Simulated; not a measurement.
ZrN (rock salt)

```
ZrN
1.0
    0.00000     2.29325     2.29325
    2.29325     0.00000     2.29325
    2.29325     2.29325     0.00000
N Zr
1 1
Direct
  0.00000   0.00000   0.00000
  0.50000   0.50000   0.50000
```

In this cell atom 1 (N, nearest neighbour Zr at 2.293 Å; its periodic images, 3.2 Å or more away, move with it) is moved by u·(1.000, 0.000, 0.000) + v·(0.000, 0.000, 1.000); the rest is frozen.

Computed with r2SCAN (plane waves to 500 eV, PAW, scalar-relativistic). k mesh 14×14×14 (Γ-centred), Fermi-Dirac smearing 0.05 eV. The energy includes the smearing's −TS. With partly filled bands, energies and forces of such displacements shift with the k mesh and the smearing. The PAW data are the program's earlier set. ZrN is run without spin polarisation. ZrN was relaxed with its symmetry unable to fall. The zero of ΔE is the undisplaced structure. Axes are in Å.

**Question.** Predict the ΔE (meV/cell) at all points of the grid u = -0.340, -0.227, -0.113, 0.000, 0.113, 0.227, 0.340 by v = -0.340, -0.227, -0.113, 0.000, 0.113, 0.227, 0.340.

**Answer.** ΔE (meV/cell), with u across and v down:

| v \ u | -0.340 | -0.227 | -0.113 | 0.000 | 0.113 | 0.227 | 0.340 |
|---|---|---|---|---|---|---|---|
| -0.340 | 1161 | 874 | 701 | 647 | 701 | 874 | 1161 |
| -0.227 | 874 | 530 | 336 | 274 | 336 | 530 | 874 |
| -0.113 | 701 | 336 | 133 | 68 | 133 | 336 | 701 |
| 0.000 | 647 | 274 | 68 | 0 | 68 | 274 | 647 |
| 0.113 | 701 | 336 | 133 | 68 | 133 | 336 | 701 |
| 0.227 | 874 | 530 | 336 | 274 | 336 | 530 | 874 |
| 0.340 | 1161 | 874 | 701 | 647 | 701 | 874 | 1161 |

(A displaced cell: forces are minus the slopes of the energy, force constants its curvatures, and phonons follow from these.)
